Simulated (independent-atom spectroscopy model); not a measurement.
# CeO₂: microprobe k-ratios

Material: CeO₂, density 7.22 g/cm³ (nominal value). Simulated microprobe data: single-scattering Monte Carlo (8000 tracks, Dirac elastic cross sections, Joy-Luo stopping), k-ratios against notional pure-element standards, absorption on the way out, no fluorescence or Coster-Kronig feeding. H to Be give no line. Absorption of lines under 1 keV comes from tables that are poor there, so their k-ratios are uncertain by tens of per cent; lines near an edge of the matrix are ill-defined too.

Input settings:

```yaml
task: "epma"
elements: ["Ce", "O"]
counts: [1, 2]
density: 7.22   # g/cm^3
beam_energy: 20.0   # keV
take_off_angle: 52.5   # deg
```

Beam 20 keV at normal incidence, take-off angle 52.5°.

```tsv
line	mass share (%)	k-ratio	k / mass fraction	escaping fraction	mean depth (nm)
Ce Lα	81.4	0.751	0.92	0.93	340
O Kα	18.6	0.122	0.66	0.30	420
```

Run: 1.0 s of CPU time on 1 thread of Intel(R) Xeon(R) Processor @ 2.60GHz (shared host), peak memory 0.87 GiB. The time includes the standards where they had not yet been cached.
